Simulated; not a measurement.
# TiAl5 and its competing phases

Level of theory: DFT PBE, scalar-relativistic, plane waves, PAW. Settings: cutoff 420 eV, Γ-centred meshes spaced at most about 0.3 Å⁻¹, and about 0.25 Å⁻¹ or finer for metals (2π included), Gaussian smearing. No spin polarisation.

Formation energies are uncorrected and refer to the elements' standard structures at the same level.

Temperature and zero-point effects are left out.

The competitors are the elements and 7 reference phases of this chemical system (from databases or known types: Ti2Al, Ti3Al, Ti3Al5, Ti5Al11, TiAl, TiAl2, TiAl3), relaxed at the same level; other known phases may be missing.

The candidate was reached from: Mg5Ga type (P-6m2).

```cif
data_structure
_symmetry_space_group_name_H-M 'P-6m2'
_symmetry_Int_Tables_number 187
_cell_length_a 2.8725
_cell_length_b 2.8725
_cell_length_c 13.9645
_cell_angle_alpha 90.000
_cell_angle_beta 90.000
_cell_angle_gamma 120.000
_cell_volume 99.79
loop_
_atom_site_label
_atom_site_type_symbol
_atom_site_symmetry_multiplicity
_atom_site_Wyckoff_symbol
_atom_site_fract_x
_atom_site_fract_y
_atom_site_fract_z
_atom_site_occupancy
Ti1 Ti 1 e 0.66667 0.33333 0.00000 1
Al1 Al 2 g 0.00000 0.00000 0.83764 1
Al2 Al 2 i 0.66667 0.33333 0.67151 1
Al3 Al 1 b 0.00000 0.00000 0.50000 1
```

Task: Into what would it decompose?

Result: Its formation energy is -0.068 eV/atom. The lowest competing mixture at this composition is this:

```csv
phase,space group,source,share of atoms,ΔE_f (eV/atom)
Al,-,element,0.3333,0.000
TiAl3,I4/mmm (No. 139),Materials Project,0.6667,-0.396
```

The mixture lies at -0.264 eV/atom, and the candidate lies 196 meV/atom above it. The candidate matches no cell in the subsets of the Crystallography Open Database and the Materials Project at hand. It is metastable at best. Whether it is a true minimum wasn't tested by phonons.
